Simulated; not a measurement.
**Si3B4 and its competing phases**

Theory: DFT PBE, scalar-relativistic, plane waves, PAW. Settings: cutoff 420 eV, Γ-centred meshes spaced at most about 0.3 Å⁻¹, and about 0.25 Å⁻¹ or finer for metals (2π included), Gaussian smearing. No spin polarisation.

Formation energies are uncorrected and refer to the elements' standard structures at the same level.

All energies are static (0 K, no zero-point motion).

The competitors are the elements and 2 reference phases of this chemical system (from databases or known types: SiB3, SiB6), relaxed at the same level; other known phases may be missing.

The candidate was reached from: 3-, 4-connected net.

```
Si B
1.0
    -3.73424    3.73424    3.73424
     3.73424   -3.73424    3.73424
     3.73424    3.73424   -3.73424
Si B
6 8
Direct
  0.25000 0.12500 0.87500
  0.87500 0.25000 0.12500
  0.75000 0.37500 0.62500
  0.62500 0.75000 0.37500
  0.12500 0.87500 0.25000
  0.37500 0.62500 0.75000
  0.57677 0.57677 0.57677
  0.42323 0.50000 0.00000
  0.50000 0.00000 0.92323
  0.00000 0.42323 0.50000
  0.92323 0.50000 0.00000
  0.07677 0.07677 0.07677
  0.00000 0.92323 0.50000
  0.50000 0.00000 0.42323
```

The lowest competing mixture at this composition:

```csv
phase,space group,source,share of atoms,ΔE_f (eV/atom)
Si,-,element,0.2381,-0.0007
SiB3,Imma (No. 74),Materials Project,0.7619,-0.040
```

The lowest database cell of Si (-0.0007) lies slightly below the reference, hence the non-zero entry.

Question: What are the hull's energy here, the candidate's formation energy and its margin?

Answer: The hull lies at -0.031 eV/atom, the weighted sum of the last column. The candidate has 0.803 eV/atom, which is 0.83 eV/atom above it. The candidate matches no cell in the subsets of the Crystallography Open Database and the Materials Project at hand. The margin is far too high for a likely synthesis.
